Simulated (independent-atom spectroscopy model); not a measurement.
**LaNi₅Sn: electron backscattering and penetration**

Material: LaNi₅Sn, density 8.678 g/cm³ (from a DFT-relaxed cell). Monte Carlo simulation with 6000 electron tracks, free-atom Dirac elastic cross sections and the Joy-Luo stopping power; no straggling, secondaries or channelling.

Beam tilt 0° from the normal.

| beam (keV) | backscatter coefficient | mean exit energy / beam energy | depth holding 99 % of tracks (nm) | median deposition depth (nm) | radius holding 90 % of exits (nm) |
| --- | --- | --- | --- | --- | --- |
| 25 | 0.36 | 0.72 | 1500 | 460 | 840 |
| 30 | 0.38 | 0.72 | 2000 | 600 | 1100 |
| 50 | 0.36 | 0.72 | 4800 | 1500 | 2800 |

Run: 3.7 s of CPU time on 1 thread of Intel(R) Xeon(R) Processor @ 2.60GHz (shared host), peak memory 0.87 GiB.
